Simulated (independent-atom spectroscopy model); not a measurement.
Photoelectron survey of Nb₃I₈

Material: Nb₃I₈, density 5.809 g/cm³ (from a DFT-relaxed cell). Simulated without chemical shifts from Dirac-Slater cross sections, dipole angular factors and TPP-2M paths; analyser transmission is flat. The TPP-2M gap parameter is set to 0, which shortens the paths if the solid is an insulator. At this photon energy non-dipole terms are ignored and TPP-2M is extrapolated. Listed are full shells bound by more than 14 eV, with kinetic energy above 150 eV and area above 1 % of the strongest (a doublet is listed only if both partners pass the cuts on binding and kinetic energy, and then whole if its stronger partner passes 1 %); Auger lines and the 2s levels of N, O and F are left out, and shallow levels are bands in real solids.

Input settings:

```yaml
task: "xps"
elements: ["Nb", "I"]
counts: [3, 8]
density: 5.809   # g/cm^3
photon_energy: 9251.7   # eV
source_analyser_angle: 90   # deg
valence_electrons: 71
tpp_gap_parameter: 0.0   # eV
```

Conditions: photon energy 9251.7 eV, 90° between source and analyser.

```
binding energy (eV)  assignment  relative intensity
               48.9     I 4d5/2                 1.0
               50.6     I 4d3/2                0.77
              123.0        I 4p                 8.3
              186.0        I 4s                 5.0
              360.6    Nb 3p3/2                 2.9
              376.1    Nb 3p1/2                 1.6
              466.6       Nb 3s                 3.8
              619.3     I 3d5/2                 6.1
              630.8     I 3d3/2                 4.5
              875.0     I 3p3/2                25.5
              931.0     I 3p1/2                14.6
             1072.0        I 3s                20.9
             2371.0    Nb 2p3/2                15.8
             2465.0    Nb 2p1/2                 8.8
             2698.0       Nb 2s                17.0
             4557.0     I 2p3/2               100.0
             4852.0     I 2p1/2                55.3
             5188.0        I 2s                55.6
```
